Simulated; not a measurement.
Al2Se3, in the lowest among the structures calculated here: Cc (No. 9), mS20; a = 11.669 Å, b = 6.702 Å, c = 7.324 Å, α = 90.00°, β = 121.03°, γ = 90.00°; Al 4a (0.459, 0.096, 0.372); Al 4a (0.300, 0.566, 0.384); Se 4a (0.007, 0.084, 0.012); Se 4a (0.323, 0.081, 0.985); Se 4a (0.161, 0.400, 0.496). Level of theory: PBEsol (plane waves to 420 eV, PAW, scalar-relativistic). Element references, the lowest calculated here: Se (P3₁21), Al (Fm-3m).

What is the computed formation energy of this Cc form of Al2Se3 from the elements (PBEsol)?

-0.80 eV/atom.

Static energies, no anion corrections, no zero-point energy. Values are rounded to 0.01 eV/atom. The compounds carry no spin polarisation.
